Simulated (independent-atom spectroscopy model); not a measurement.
Calculated thin-foil intensities (RBEB ionisation, xraylib yields and rates) for an ideal detector. Only a fixed set of main lines is modelled (Kα, Kβ; from Sc Lℓ, Lη, Lα, Lβ1-4,6,15, Lγ1-3; from Gd Mα and Mβ, which are rough), and Siegbahn partners within 80 eV are merged at their weighted mean. Lines under 0.5 % are left out. Conditions: 80 keV beam, spectrum up to 10 keV.

Q: Which composition gives this spectrum?

```
energy (keV)  relative intensity
       0.525               100.0
       0.743                 2.6
       0.760                0.66
       0.851                34.9
       0.868                 9.6
       0.940                 1.8
       3.954                 1.2
       4.465                31.0
       4.633                 2.5
       4.827                13.7
       4.897                 5.4
       5.146                0.74
       5.157                 4.9
       5.228                62.6
       5.531                 2.2
       5.722                27.1
       5.723                 4.1
       5.804                 1.2
       5.829                 6.1
       5.893                0.57
       6.090                10.3
       6.604                 4.6
       6.894                 2.4
       7.472                30.8
       8.265                 4.2
```

In this model the signal per atom, relative to the largest, is 0.574 for the peak at 0.525, 1.00 for the peak at 0.851, 0.889 for the peak at 4.465, 0.898 for the peak at 5.228.

A. Ba₂Nd₂Ni₂O₃
B. BaNd₂NiO₅
C. Ba₂Nd₂Ni₃O₁₀
D. Ba₂Nd₂Ni₃O₃

A: B. Assignments: 0.525 O Kα1,2, 0.743 Ni Lℓ, 0.760 Ni Lη, 0.851 Ni Lα1,2, 0.868 Ni Lβ1, 0.940 Ni Lβ3,4, 3.954 Ba Lℓ, 4.465 Ba Lα1,2, 4.633 Nd Lℓ, 4.827 Ba Lβ1, 4.897 Ba Lβ3,4, 5.146 Nd Lη, 5.157 Ba Lβ2,15, 5.228 Nd Lα1,2, 5.531 Ba Lγ1, 5.722 Nd Lβ1, 5.723 Nd Lβ4, 5.804 Ba Lγ2,3, 5.829 Nd Lβ3, 5.893 Nd Lβ6, 6.090 Nd Lβ2,15, 6.604 Nd Lγ1, 6.894 Nd Lγ2,3, 7.472 Ni Kα1,2, 8.265 Ni Kβ1,3. Intensity over signal per atom gives O 100.0/0.574 ≈ 170, Ni 34.9/1.00 ≈ 35, Ba 31.0/0.889 ≈ 35, Nd 62.6/0.898 ≈ 70, in the ratio 5 : 1 : 1 : 2.
